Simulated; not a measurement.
# Replacing Th in ThAs

Computed with an electronic-structure code (plane waves, PAW): PBEsol, scalar-relativistic, spin polarisation where moments were expected, Gaussian smearing of 0.05 eV.

ThAs was relaxed to zero pressure in the WC-type structure, built from a prototype.

Symmetry: P-6m2, No. 187, hexagonal system. The conventional cell has a = 3.984 Å, b = 3.984 Å, c = 3.852 Å, α = 90.00°, β = 90.00°, γ = 120.00°. Th (site symmetry -6m2) has 6 As at 3.00 Å as nearest neighbours. As (site symmetry -6m2) has 6 Th at 3.00 Å as nearest neighbours. Neighbours are those within 15 % of a site's shortest distance, so a longer bond may be listed from one end only.

Results for ThAs: a (Å) 3.984, c (Å) 3.852, V (Å³/atom) 26.48, shortest unlike bond (Å) 3.00, gap (eV) metal, B0 (GPa) 93, E_f (eV/atom) -1.12.

Problem. All Th is replaced by Ac and the cell relaxed again in the same space group. What comes out?

Solution. AcAs: a (Å) 4.325, c (Å) 3.962, V (Å³/atom) 32.08, shortest unlike bond (Å) 3.19, gap (eV) ≈0 (semimetal), B0 (GPa) 58, E_f (eV/atom) -1.20.

The volume changes by +21.2 %, or +6.6 % in mean length, and the shortest unlike bond by 0.19 Å. The bulk modulus goes from 92.6 to 58.2 GPa. The formation energy moves by -0.08 eV/atom, so AcAs is the more strongly bound against its own elements. Th has the higher nuclear charge in the same period and gives more electrons to the bonding (4 for Th, 3 for Ac), so its cell is the smaller.

Cutoffs: 420 eV for ThAs, 600 eV for AcAs. Whether ThAs and AcAs form in this structure isn't claimed. Spin–orbit coupling is left out, which matters for the heaviest elements here. All functionals run on datasets generated with PBE. Semimetal marks a closed-shell electron count whose filled and empty bands touch or overlap (in eV, over the k-mesh); semilocal functionals overstate such overlaps, so the smaller ones may in fact be gaps. E_f is the formation energy from the elements run alike, at 0 K, without zero-point energy or dispersion between the molecules, chains or layers of the solid elements; it is good to about 0.01 eV/atom as a calculation.

All runs used the PAW datasets of the set soft_2.

Wall time of the runs with 2 atoms in the input, where recorded: PBEsol single point (2 runs), 6.9 to 9.6 s each; PBEsol fixed-volume relaxation (8 runs), 7.4 to 12 s each. They ran on 4 threads of Arm Neoverse V1 (where recorded). This isn't a like-for-like benchmark. Some hosts were shared, so the times are rough. The program was a development build.
